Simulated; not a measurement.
SiO₂:
```cif
data_O16Si8
_chemical_formula_sum 'Si8 O16'
_space_group_name_H-M_alt 'I4/mmm'
_space_group_IT_number 139
_space_group_name_Hall '-I 4 2'
_cell_length_a 8.93952
_cell_length_b 8.93952
_cell_length_c 5.23207
_cell_angle_alpha 90.000
_cell_angle_beta 90.000
_cell_angle_gamma 90.000
loop_
_atom_site_label
_atom_site_type_symbol
_atom_site_symmetry_multiplicity
_atom_site_Wyckoff_symbol
_atom_site_fract_x
_atom_site_fract_y
_atom_site_fract_z
_atom_site_occupancy
Si1 Si 8 h 0.17696 0.17696 0.00000 1
O1 O 8 f 0.25000 0.25000 0.25000 1
O2 O 8 i 0.00000 0.20885 0.00000 1
```
(The calculation used a cell of 12 atoms; values per cell refer to that cell.)

Relaxed with r²SCAN.

**Question.** Give the optical modes at the zone centre with their infrared activity from DFPT, DFT-r²SCAN with PAW potentials.

**Answer.** Transverse frequencies, without the LO–TO term; a row sums one degenerate level.

```tsv
ω (cm⁻¹)	degeneracy	IR ((D/Å)²/amu)	activity	symmetry
85i	1	0.005	IR	A2u
75i	1	0.00	IR-inactive	B2u
58i	1	0.00	IR-inactive	B1u
91	1	0.00	IR-inactive	B1g
259	1	0.00	IR-inactive	A1u
283	2	0.02	IR	Eu
288	2	0.00	IR-inactive	Eg
320	1	0.00	IR-inactive	A2g
335	2	0.75	IR	Eu
340	1	0.00	IR-inactive	B1u
366	1	0.00	IR-inactive	B2u
431	2	34.86	IR	Eu
438	1	18.62	IR	A2u
450	1	0.00	IR-inactive	A1g
548	1	0.00	IR-inactive	B2g
690	2	2.77	IR	Eu
769	2	0.00	IR-inactive	Eg
775	1	0.00	IR-inactive	B1g
777	1	0.00	IR-inactive	A1g
1119	1	0.00	IR-inactive	A2g
1120	2	127.21	IR	Eu
1140	1	0.00	IR-inactive	B1u
1142	1	67.02	IR	A2u
1239	1	0.00	IR-inactive	B2g
1248	2	0.49	IR	Eu
```

**Question.** How high does the top mode go among those that the LO–TO term moves?

**Answer.** 1272 cm⁻¹ for q along x, 1272 cm⁻¹ for q along y, 1294 cm⁻¹ for q along z.

The first step of the workflow began from a Materials Project structure, measured or hypothetical; the Crystallography Open Database copy checked does not list it. It is not the phase usual at ambient conditions (space group No. 92, 152, 154). Symmetry was held in the r²SCAN relaxation. At this level the phase is dynamically unstable (imaginary phonons).

Potentials: the earlier of the program's two PAW sets. The files were generated under PBE; for other functionals the program regenerates the frozen cores, and for LDA and PBEsol the local potential too.
